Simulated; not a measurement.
A relaxed structure of Zr. Space group P6₃/mmc (No. 194), hcp (Mg type). Calculation: r2SCAN (plane waves to 500 eV, PAW, scalar-relativistic).

```xyz
2
Lattice="3.2459 0.0000 0.0000 -1.6230 2.8110 0.0000 0.0000 0.0000 5.1512" Properties=species:S:1:pos:R:3 pbc="T T T"
Zr     0.0000     1.8740     3.8634
Zr     1.6230     0.9370     1.2878
```

- Volume per atom = 23.50 Å³
- Band gap = zero (metallic)
- Density of states at the Fermi level = about 0.74 states/eV/atom (0.05 eV Fermi–Dirac broadening, 16×16×9 k-mesh)
- Shortest distances = Zr–Zr 3.19 Å
- k-mesh = 16×16×9

No spin polarisation in the result.

The run could not lose the symmetry of its start.

All atoms sit on sites fixed by symmetry, so only the cell could relax.
